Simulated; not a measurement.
Is this BaH stable against decomposition?

Theory: DFT PBE, scalar-relativistic, plane waves, PAW. All cells share a 420 eV cutoff and Γ-centred k meshes spaced at most about 0.3 Å⁻¹ (about 0.25 or finer for metals, 2π included). No spin polarisation.

Energies over the elements count from the elements' standard structures at the same level (H₂ as a molecule), with no fitted energy shifts.

All energies are static (0 K, no zero-point motion). With hydrogen, zero-point motion can shift formation energies by some tens of meV/atom.

The competitors are the elements and 1 reference phase of this chemical system (from databases or known types: BaH2), relaxed at the same level; other known phases may be missing.

The candidate was reached from: AgI type (I-4m2), changed on relaxing.

```cif
data_structure
_symmetry_space_group_name_H-M 'F-43m'
_symmetry_Int_Tables_number 216
_cell_length_a 6.1395
_cell_length_b 6.1395
_cell_length_c 6.1395
_cell_angle_alpha 90.000
_cell_angle_beta 90.000
_cell_angle_gamma 90.000
_cell_volume 231.42
loop_
_atom_site_label
_atom_site_type_symbol
_atom_site_symmetry_multiplicity
_atom_site_Wyckoff_symbol
_atom_site_fract_x
_atom_site_fract_y
_atom_site_fract_z
_atom_site_occupancy
Ba1 Ba 4 a 0.00000 0.00000 0.00000 1
H1 H 4 c 0.25000 0.25000 0.25000 1
```

Task: Is it stable, and against what?

Result: Not stable. Its formation energy is -0.247 eV/atom. The lowest competing mixture at this composition is this:

| phase | space group | source | share of atoms | ΔE_f (eV/atom) |
| --- | --- | --- | --- | --- |
| Ba | - | element | 0.2500 | -0.0014 |
| BaH2 | Pnma (No. 62) | Materials Project | 0.7500 | -0.511 |

The lowest database cell of Ba (-0.0014) lies slightly below the reference, hence the non-zero entry.

The mixture lies at -0.384 eV/atom, and the candidate lies 137 meV/atom above it. The candidate matches no cell in the subsets of the Crystallography Open Database and the Materials Project at hand. It is metastable at best. Whether it is a true minimum wasn't tested by phonons. It has the zinc blende type.
